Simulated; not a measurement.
OsC (CsCl type), relaxed with PBEsol (plane waves, PAW): a = b = c = 2.666 Å, α = β = γ = 90.00°.

ΔH_f (eV/atom): 1.37
B₀ by P(V) fit (GPa): 421

### Question
The same phase is relaxed and computed with PBE in the same code. What are the cell and these values now?

### Answer
a = 2.690 Å, b = 2.690 Å, c = 2.690 Å, α = 90.00°, β = 90.00°, γ = 90.00°.

* **ΔH_f (eV/atom)**: 1.46
* **B₀ by P(V) fit (GPa)**: 387

Constructed cells (a structure type filled with these elements, in neither database checked): OsC, CsCl type. Unstable at this level: OsC, CsCl type with PBEsol. All cells were relaxed under the symmetry of their starts (and spin orders); stability against distortions was not tested throughout. Rows with no word on spin ran without spin polarisation. Spin–orbit coupling is left out wherever it is not named.

Potentials: the earlier of the program's two PAW sets. The files were generated under PBE; for other functionals the program regenerates the frozen cores, and for LDA and PBEsol the local potential too.

The program is a plane-wave DFT code.

Formation energies count from the lowest solids of the elements computed at the same level, not from gases.
